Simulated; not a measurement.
The relaxed structure here is a generated cell of ScPt: the first start was made by placing the elements on the sites of a structure type, and the end was not matched to a known phase here, so it may be hypothetical.

The end point of a relaxation of ScPt. Space group P6₃/mmc (No. 194). These are PBEsol (plane waves to 420 eV, PAW, scalar-relativistic) values and carry that method's errors.

```cif
data_Pt2Sc2
_chemical_formula_sum 'Sc2 Pt2'
_space_group_name_H-M_alt 'P 1'
_space_group_IT_number 1
_cell_length_a 4.51932
_cell_length_b 4.51932
_cell_length_c 5.30428
_cell_angle_alpha 90.000
_cell_angle_beta 90.000
_cell_angle_gamma 120.000
loop_
_space_group_symop_operation_xyz
  'x, y, z'
loop_
_atom_site_label
_atom_site_type_symbol
_atom_site_fract_x
_atom_site_fract_y
_atom_site_fract_z
_atom_site_occupancy
Sc1 Sc 0.33333 0.66667 0.75000 1
Sc2 Sc 0.66667 0.33333 0.25000 1
Pt1 Pt 0.33333 0.66667 0.25000 1
Pt2 Pt 0.66667 0.33333 0.75000 1
```

| Quantity | Result |
|---|---|
| Volume per atom | 23.46 Å³ |
| Band gap | no gap (metallic) |
| Density of states at the Fermi level | about 0.39 states/eV/atom (0.05 eV Fermi–Dirac broadening, 12×12×9 k-mesh) |
| Shortest distances | Pt–Sc 2.61 Å |
| k-mesh | 12×12×9 |

No spin polarisation in the result.

The run could not lose the symmetry of its start: the end is stationary, and may be a saddle point rather than a minimum.

All atoms sit on sites fixed by symmetry, so only the cell could relax.
